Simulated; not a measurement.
**Magnetic orders of VRu**

Method: DFT r2SCAN, scalar-relativistic, plane waves, PAW.

```
V Ru
1.0
     3.00000    0.00000    0.00000
     0.00000    3.00000    0.00000
     0.00000    0.00000    3.00000
V Ru
1 1
Direct
  0.50000 0.50000 0.50000
  0.00000 0.00000 0.00000
```

| Quantity | Value |
| --- | --- |
| plane-wave cutoff | 500 eV |
| Γ-centred k-mesh | 14×14×14 |
| occupation rule | Gaussian smearing, 0.1 eV |
| list of starting moments (μB, in atom order) | 2 0 |
| check for lower electronic states after the SCF | off |

All runs keep this geometry, which isn't relaxed for the lowest state (largest force there 0.000 eV/Å, pressure -0.9 GPa) and needn't be a stable compound; relaxing each order can shift differences of a few meV. r2SCAN tends to overstate moments in metals, so a weak moment here may be absent in the real material. Site moments are spin moments in atom-centred spheres that scale with the neighbour distance. The states are those that the runs reached from these starts; a lower one can exist. No antiferromagnetic start is among these.

| start | ends | energy above lowest (meV/atom) | site moments (μB) | gap on mesh (eV) | P (GPa) |
| --- | --- | --- | --- | --- | --- |
| no spin | non-magnetic | 35.0 | none over 0.05 | metal | -3.6 |
| ferromagnetic | ferromagnetic | 0.00 | V +0.94, Ru -0.21 | metal | -0.9 |

Cost: 2 runs of about 0.64 core-minutes in all, on Intel Xeon (Ice Lake) (shared hosts).